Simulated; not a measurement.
TiNi (CsCl type, Pm-3m) at seven volumes, DFT-LDA with PAW potentials, scaled uniformly. One row is withheld.

```json
[
 {"V (Å³/atom)": "11.542", "P (GPa)": "21.79"},
 {"V (Å³/atom)": "11.922", "P (GPa)": "13.37"},
 {"V (Å³/atom)": "12.303", "P (GPa)": "?"},
 {"V (Å³/atom)": "12.683", "P (GPa)": "-0.01"},
 {"V (Å³/atom)": "13.064", "P (GPa)": "-5.29"},
 {"V (Å³/atom)": "13.444", "P (GPa)": "-9.81"},
 {"V (Å³/atom)": "13.825", "P (GPa)": "-13.67"}
]
```

### Question
Fit the shown pressures and predict the withheld one.

### Answer
P = (3/2)B₀(x^(7/2) − x^(5/2))[1 + (3/4)(B′ − 4)(x − 1)] with x = (V₀/V)^(2/3). Least squares on the six rows gives V₀ = 12.682 Å³/atom, B₀ = 190 GPa, B′ = 4.18. At V = 12.303, x = 1.0204 and P = 6.14 GPa. The run itself gave 6.16 GPa.

The workflow started from a Materials Project entry (that database holds measured and hypothetical structures alike); the Crystallography Open Database copy checked does not list it. COD files the formula under space group No. 11, 147, but the CsCl-type cell is a real polymorph too: the ordered high-temperature phase (austenite) of the shape-memory alloy, which turns into monoclinic martensite on cooling. Whether it is the stable phase at ambient conditions was not checked. The cell was relaxed with LDA under the symmetry of its start; of distortions, only those at the zone centre were tested. The run is not spin-polarised.

Potentials: the later of the program's two PAW sets.
